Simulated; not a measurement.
CaF2 (rutile), relaxed with r2SCAN, was run in a PAW code under altered settings. All numbers are computed, without spin polarisation but where a row says otherwise.

```
CELL_PARAMETERS angstrom
5.16465 0.00000 0.00000
0.00000 5.16465 0.00000
0.00000 0.00000 3.56067
ATOMIC_POSITIONS crystal
Ca 0.00000 0.00000 0.00000
Ca 0.50000 0.50000 0.50000
F 0.30754 0.30754 0.00000
F 0.19246 0.80754 0.50000
F 0.80754 0.19246 0.50000
F 0.69246 0.69246 0.00000
```

The base run's other keys:
```yaml
kpoints:
  mp_grid: { grid: [2, 2, 4] }
hamiltonian:
  xc: hse06
scf:
  occupations: { method: fixed }
  n_extra_bands: 5
```

It takes 13 iterations with 1867 plane waves at 420 eV and 9 k points, and leaves a mean stress of +0.97 GPa. The gap over this mesh is 8.979 eV. It ran on 4 threads of Arm Neoverse N1 (shared host).

Outcomes, with energy and stress as changes against the base:
```csv
setting,outcome,ΔF (meV/atom),Δ mean stress (GPa),gap on the mesh (eV),iterations,wall time
"PBE hybrid, exx coeff 0.05, unscreened",converged,–,+1.1,7.470,11,12 s
"PBE hybrid, exx coeff 1.0, omega 0.2078 1/Å",converged,–,-4.0,15.640,26,20 s
scf.occupations: fermi_dirac 0.5,converged,0.0,0.0,8.979,13,14 s
```
A dash marks a value that wasn't obtained or can't be compared. Stress is positive in compression. The base took 14 s. The base's mesh is coarse for a hybrid, so its own values aren't converged.

- PBE hybrid, exx coeff 0.05, unscreened. That is 5 % exact exchange, at all ranges, against HSE06's 25 % screened at 0.208 1/Å. The mean stress moves by +1.1 GPa and the gap on the mesh by -1.509 eV (to 7.470). Totals of different functionals aren't comparable.
- PBE hybrid, exx coeff 1.0, omega 0.2078 1/Å. That is 100 % exact exchange, screened with ω = 0.2078 1/Å, against HSE06's 25 % screened at 0.208 1/Å. The mean stress moves by -4.0 GPa and the gap on the mesh by +6.661 eV (to 15.640). Totals of different functionals aren't comparable. The program warns that on this mesh the truncation of the exchange isn't bounded, so part of the change can be an error of the mesh.

Within 1 meV an atom, 0.1 GPa and 0.005 eV of the base stay: scf.occupations: fermi_dirac 0.5.

The stress of a hybrid is loosely converged in these runs.

The meshes of the hybrids are coarse, so their gaps aren't converged to the digits shown.
